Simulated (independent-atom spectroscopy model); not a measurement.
**X-ray fluorescence of YbAl₂Si₂**

Material: YbAl₂Si₂, density 4.474 g/cm³ (from a DFT-relaxed cell). Calculated with the Sherman equation for a thick sample under monochromatic light: primary fluorescence only, ideal detector. Only a fixed set of main lines is modelled (Kα, Kβ; from Sc Lℓ, Lη, Lα, Lβ1-4,6,15, Lγ1-3; from Gd Mα and Mβ, which are rough), and Siegbahn partners within 80 eV are merged at their weighted mean. Lines under 1 keV or 0.3 % are left out.

Conditions: 20.216 keV photons, incidence 45°, take-off 45° from the surface.

```
energy (keV)  assignment  relative intensity  depth (μm)
       1.522    Yb Mα1,2                 2.9         1.6
       6.545       Yb Lℓ                 3.4         7.1
       7.411    Yb Lα1,2               100.0         9.3
       7.580       Yb Lη                 1.7         9.7
       8.313      Yb Lβ4                15.9          12
       8.402      Yb Lβ1                79.0          12
       8.456      Yb Lβ6                 1.4          12
       8.537      Yb Lβ3                22.2          12
       8.757   Yb Lβ2,15                23.7          13
       9.780      Yb Lγ1                10.1         8.6
      10.121    Yb Lγ2,3                 5.6         7.2
```

The depth is the 1/e sampling depth of each line in this geometry.

No peak is listed for Al, Si: its lines are not excited, lie outside the range or fall under the cut.
